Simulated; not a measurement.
Consider the following.

Ta2O5:
```
CELL_PARAMETERS angstrom
      3.66927     0.00000     0.00000
      0.00000     3.85793     0.00000
      0.00000     0.00000     6.43150
ATOMIC_POSITIONS crystal
  Ta 0.50000 0.00000 0.50000
  Ta 0.00000 0.00000 0.00000
  O  0.50000 0.50000 0.50000
  O  0.00000 0.00000 0.67925
  O  0.00000 0.00000 0.32075
  O  0.00000 0.50000 0.00000
  O  0.50000 0.00000 0.00000
```

This is the PBEsol-relaxed structure.

### Question
All from PBEsol (plane waves, PAW), unless another level is named. Estimate the band gap.

### Answer
0.32 eV (indirect).

### Question
What about the formation energy from the elements (no fitted shifts)?

### Answer
-243 kJ/mol of atoms.

### Question
Predict the gap with spin–orbit coupling.

### Answer
0.23 eV.

### Question
What about the electron effective mass with spin–orbit coupling?

### Answer
0.33, 0.97, 2.8 mₑ (principal values).

### Question
Next, the weight of the valence-edge state by species (Voronoi cells)?

### Answer
O 99 %.

Space group Pmmm. The first step of the workflow began from a Materials Project structure, measured or hypothetical; the Crystallography Open Database copy checked does not list it. COD files the formula under space group No. 49, so this cell is another polymorph or a model. Its standing as an ambient phase is unchecked. The PBEsol relaxation kept the symmetry of its start. At this level the phase is dynamically unstable (imaginary phonons). The run is not spin-polarised. The references are the lowest solids computed at this level, not always the standard phases (solids in place of the gases). Scalar-relativistic: spin–orbit coupling is off unless named, which matters more the heavier the elements.

Potentials: the earlier of the program's two PAW sets. The files were generated under PBE; for other functionals the program regenerates the frozen cores, and for LDA and PBEsol the local potential too.
